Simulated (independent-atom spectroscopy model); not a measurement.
Simulated ion backscattering from a thin film (Rutherford cross sections with L'Ecuyer screening, mean atomic weights, no energy loss or resonances); ideal resolution, and atoms about as light as the ion give no peak. Conditions: 0.2 MeV ¹H ions, scattering angle 170°.

Question: Which composition gives this spectrum?

| energy (keV) | relative intensity |
| --- | --- |
| 138.0 | 2.9 |
| 194.5 | 100.0 |

In this model the signal per atom, relative to the largest, is 0.00723 for the peak at 138.0, 1.00 for the peak at 194.5.

A. Nd₂B₅
B. NdB₄
C. NdB₁₂
D. Nd₃B₂

Answer: B. Assignments: 138.0 B, 194.5 Nd. Intensity over signal per atom gives B 2.9/0.00723 ≈ 400, Nd 100.0/1.00 ≈ 100, in the ratio 4 : 1.
